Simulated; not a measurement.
Calculated with an electronic-structure code: MnSb, settings compared

Run with:

```bash
dft run input.yaml --threads 1 --pin off --max-ram 2560MiB --backend cpu --events-out ev --progress --plain --runs-dir out
```

Input:

```yaml
crystal:
  lattice:
    - [5.65200917, 2.82600459, 2.82600459]
    - [2.82600459, 5.65200917, 2.82600459]
    - [2.82600459, 2.82600459, 5.65200917]
  atoms:
    - { symbol: Mn, position: [0.0, 0.0, 0.0], spin: 4.1 }
    - { symbol: Mn, position: [0.5, 0.5, 0.5], spin: 4.1 }
    - { symbol: Sb, position: [0.25, 0.25, 0.25] }
    - { symbol: Sb, position: [0.75, 0.75, 0.75] }
kpoints:
  mp_grid: { grid: [5, 5, 5], shift: [0, 0, 0] }
magnetization:
  spin_polarized: true
scf:
  occupations: { method: fermi_dirac, width: 0.0387 }
hamiltonian:
  pseudopotentials: { kind: paw }
  xc: r2scan
basis:
  ecutwfc: 500
output:
  forces: true
  stress: true
  eigenvalues: true
relax:
  max_steps: 40
  cell: {}
```

Origin of the cell: a known structure type with other elements, at an estimated volume, so it need not be a known compound.

Output of this run (shortened):

```
SCF iter   1: F=—  HF=-20805.603014 eV  Δρ=2.43e-2  dr2=1.71e-1  dr2_τ=6.56e-3  dr2_m=2.96e-1  M=8.015 μB ∫|m|=8.920 μB
SCF iter   2: F=—  HF=-20806.211294 eV  Δρ=9.77e-3  dr2=1.14e-1  dr2_τ=2.52e-3  dr2_m=1.61e-2  M=8.031 μB ∫|m|=9.268 μB  defer=36
SCF iter   3: F=—  HF=-20806.296109 eV  Δρ=7.63e-3  dr2=1.19e-1  dr2_τ=1.64e-3  dr2_m=3.56e-4  M=7.969 μB ∫|m|=9.327 μB  defer=111
SCF iter   4: F=—  HF=-20806.554033 eV  Δρ=5.55e-3  dr2=6.23e-2  dr2_τ=8.84e-4  dr2_m=1.70e-4  M=7.964 μB ∫|m|=9.334 μB  defer=111  κ⁻¹=1.0e0(r=1)
SCF iter   5: F=—  HF=-20806.839111 eV  Δρ=1.83e-3  dr2=7.59e-3  dr2_τ=7.97e-5  dr2_m=9.70e-5  M=7.971 μB ∫|m|=9.309 μB  defer=111  κ⁻¹=8.2e-3(r=2)
[… 7 lines left out …]
SCF iter  13: F=—  HF=-20806.848338 eV  Δρ=1.59e-5  dr2=8.89e-7  dr2_τ=2.35e-9  dr2_m=3.53e-9  M=7.985 μB ∫|m|=9.279 μB  defer=111  κ⁻¹=1.0e-5(r=8)
SCF iter  14: F=—  HF=-20806.848339 eV  Δρ=6.52e-6  dr2=1.66e-7  dr2_τ=4.78e-10  dr2_m=2.14e-9  M=7.984 μB ∫|m|=9.279 μB  defer=111  κ⁻¹=5.3e-6(r=8)
SCF iter  15: F=—  HF=-20806.848339 eV  Δρ=5.86e-6  dr2=7.99e-8  dr2_τ=5.16e-10  dr2_m=6.82e-10  M=7.984 μB ∫|m|=9.279 μB  defer=111  κ⁻¹=9.1e-6(r=8)
SCF iter  16: F=—  HF=-20806.848339 eV  Δρ=1.57e-6  dr2=6.17e-9  dr2_τ=3.26e-11  dr2_m=4.61e-11  M=7.984 μB ∫|m|=9.279 μB  defer=111  κ⁻¹=5.3e-6(r=8)
SCF iter  17: F=-20806.848339 eV  HF=-20806.848339 eV  Δρ=1.55e-6  dr2=4.96e-9  dr2_τ=1.58e-11  dr2_m=1.53e-10  M=7.985 μB ∫|m|=9.279 μB
relax step   1: F+E_penalty+E_count = -20806.848339 eV  Δ(F+E_penalty+E_count) = +0.000e0 eV  max|allowed force component| = 0.0 eV/Å  Δτ_max = 0.0000 Å  P = -0.627 GPa  Ω = 90.277 Å³  (17 SC […]
relax step   2: F+E_penalty+E_count = -20806.852611 eV  Δ(F+E_penalty+E_count) = -4.272e-3 eV  max|allowed force component| = 0.0 eV/Å  Δτ_max = 0.0000 Å  P = +0.378 GPa  Ω = 88.667 Å³  energ […]
relax step   3: F+E_penalty+E_count = -20806.853074 eV  Δ(F+E_penalty+E_count) = -4.631e-4 eV  max|allowed force component| = 0.0 eV/Å  Δτ_max = 0.0000 Å  P = -0.012 GPa  Ω = 89.260 Å³  energ […]
relax step   4: F+E_penalty+E_count = -20806.852723 eV  Δ(F+E_penalty+E_count) = +3.516e-4 eV  max|allowed force component| = 0.0 eV/Å  Δτ_max = 0.0000 Å  P = -0.016 GPa  Ω = 89.260 Å³  stress off target by 3.02e-2 GPa […]
SCF 4 converged in 12 iterations: F = -20806.852723 eV  dr2 = 4.99e-12
basis re-selected at this cell: Δ(F+E_penalty+E_count) = +3.516e-4 eV, ΔP = -0.003 GPa vs the last step (what re-selecting the basis moved, of the pressure what is left beyond the Pulay corre […]
an SCF from antiferromagnetic starting moments (-4.10, 4.10, 0.00, 0.00 Bohr magnetons, atom by atom) was not made, so that it is not known whether that order lies lower: the deck asks for wh […]
SCF converged after 12 iterations
Stability not checked: this state was not tested for a lower state beside it, because the mixer in use, unlike msr1, does not test its closes by its own steps (another_mixer; see scf.mixing.algorithm and scf.lower_state_search)
Magnetization: 7.9734 μB (33.9867 up, 26.0133 down)
Absolute magnetization: 9.2401 μB (∫|ρ↑−ρ↓|, with the PAW one-centre terms)
Spin contamination: 0.5792 ħ² per cell (⟨S²⟩ above its minimum at these occupations)
Per-site moments (μB) at R_I (Å): [(4.125869, 1.161394), (4.125869, 1.161394), (-0.192199, 1.161394), (-0.192199, 1.161394)]
Free energy (F): -20806.852723 eV
Harris-Foulkes:  -20806.852723 eV  (|F-HF|=7.28e-12)
Internal energy: -20806.846728 eV  (E = F + TS)
E sigma→0 (E₀):  -20806.849725 eV
Entropy (-TS):   -0.005994 eV (-1.499 meV/atom)
Fermi energy:    11.655346 eV
--- Per-component energies (eV) ---
  E_band       = -929.547844
  E_kinetic    = 1014.141098
  E_local      = -7404.968702  (includes V_loc(G=0)·N_el)
  E_nonlocal   = 1232.119259
  E_hartree    = 3191.048420
  E_xc         = -469.882495
  E_vxc        = -521.818165  (∫ρ·V_xc dr)
  E_paw        = -11839.264537  (= ΣΔE_a)
  E_vpaw       = -1666.540225  (= ΣTr[D̂ρ^β])
  E_aug_tail   = -0.000010  (compensation charges beyond the density's cutoff)
  E_vtau       = 35.421907  (kinetic-family band-sum trace: ∫τ·v_τ [+ j·A + Jᵃ·Aᵃ] dr)
  E_ewald      = -6530.485750
  E_core_change = 0.445988  (= ΣΔE_core)
  E_smearing   = -0.005994  (= −TS)
  Σ components = -20806.852723   (vs F -20806.852723, Δ=0.00e0)
--- Forces (eV/Å), atoms counted from 1 ---
  atom   1  Mn    -0.000000     0.000000     0.000000
  atom   2  Mn    -0.000000     0.000000     0.000000
  atom   3  Sb    -0.000000     0.000000    -0.000000
  atom   4  Sb    -0.000000     0.000000    -0.000000
  max |Σ_I F_I| component: 0.0 eV/Å
--- Stress (GPa, compression-positive) ---
       -0.015899      -0.007156      -0.007156
       -0.007156      -0.015899      -0.007156
       -0.007156      -0.007156      -0.015899
  P = ⅓ Tr σ = -0.0159 GPa (-0.159 kbar)
--- Relaxed structure (3 steps of the walk, 3 accepted, 1 SCFs on fresh bases) ---
  F+E_penalty+E_count = -20806.852723 eV   max|allowed force component| = 0.0 eV/Å   (the final SCF, on the basis selected at the relaxed cell)
  cell:  # Å, volume = 89.2598 Å³
    - [5.601489, 2.771385, 2.771385]
    - [2.771385, 5.601489, 2.771385]
    - [2.771385, 2.771385, 5.601489]
  atoms:
    - { symbol: Mn, position: [0.0, 0.0, 0.0] }
    - { symbol: Mn, position: [0.500000, 0.500000, 0.500000] }
    - { symbol: Sb, position: [0.250000, 0.250000, 0.250000] }
    - { symbol: Sb, position: [0.75, 0.75, 0.750000] }
```

The same input was run again with these changes:

1. `scf.mixing.preconditioner` default → local_kerker; `scf.n_extra_bands` default → 16
2. `kpoints.mp_grid.shift` [0, 0, 0] → [0.5, 0.5, 0.5]; `scf.convergence.dr2_threshold` default → 1.0e-09
3. `scf.initial_density.chi_scale` default → 0.1

```json
{"run": "base", "end": "converged", "SCF iterations": "47", "volume (Å³/atom)": "22.31", "max force component (eV/Å)": "0.000", "gap on mesh (eV)": "none", "moment (μB)": "7.97", "ΔE(σ→0) (meV/atom)": "0"}
{"run": "1", "end": "converged", "SCF iterations": "48", "volume (Å³/atom)": "22.31", "max force component (eV/Å)": "0.000", "gap on mesh (eV)": "none", "moment (μB)": "7.97", "ΔE(σ→0) (meV/atom)": "0.00"}
{"run": "2", "end": "converged", "SCF iterations": "57", "volume (Å³/atom)": "22.44", "max force component (eV/Å)": "0.000", "gap on mesh (eV)": "none", "moment (μB)": "8.09", "ΔE(σ→0) (meV/atom)": "-0.61"}
{"run": "3", "end": "converged", "SCF iterations": "47", "volume (Å³/atom)": "22.31", "max force component (eV/Å)": "0.000", "gap on mesh (eV)": "none", "moment (μB)": "7.97", "ΔE(σ→0) (meV/atom)": "0.00"}
```

Energies are compared only where functional, datasets, charge and starting cell are the same.

Caveats of the base run: no spin-orbit coupling, though heavy elements are present; one start, so the magnetic state may not be the lowest; the k mesh is coarse if the cell is a metal; the relaxation held the start's symmetry, so the end may be a saddle point.

The base run ran for 70 s of wall time on 1 CPU thread(s) of a shared host, from the program's own first density.
